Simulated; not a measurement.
Data:

Zn3InGaO6:
Space group R3m, hexagonal axes (No. 160); a = b = 3.2896 Å, c = 41.3707 Å, α = β = 90.00°, γ = 120.00°

```
atom  site  symmetry       x       y       z
----  ----  --------  ------  ------  ------
Zn      3a        3m  0.0000  0.0000  0.7389
Zn      3a        3m  0.0000  0.0000  0.2587
Zn      3a        3m  0.0000  0.0000  0.1343
In      3a        3m  0.0000  0.0000  0.9988
Ga      3a        3m  0.0000  0.0000  0.8631
O       3a        3m  0.0000  0.0000  0.0867
O       3a        3m  0.0000  0.0000  0.9107
O       3a        3m  0.0000  0.0000  0.8153
O       3a        3m  0.0000  0.0000  0.1962
O       3a        3m  0.0000  0.0000  0.3058
O       3a        3m  0.0000  0.0000  0.6916
```
(The calculation used a cell of 11 atoms; values per cell refer to that cell.)

This is the PBEsol-relaxed structure.

### Question
All from DFT-PBEsol with PAW potentials, unless another level is named. Predict the electronic dielectric constant ε∞ (DFPT).

### Answer
4.74 (xx = yy), 4.73 (zz).

### Question
What about the Born charges (a third of the trace)?

### Answer
Zn +2.15 to +2.19, In +3.11, Ga +3.00, O -2.13 to -2.09 e.

The first step of the workflow began from a Materials Project structure, measured or hypothetical; the Crystallography Open Database copy checked does not list it. Its standing as an ambient phase is unchecked. Symmetry was held in the PBEsol relaxation; its stability against distortions is not shown here. Spin–orbit coupling is left out wherever it is not named.

Potentials: the later of the program's two PAW sets.
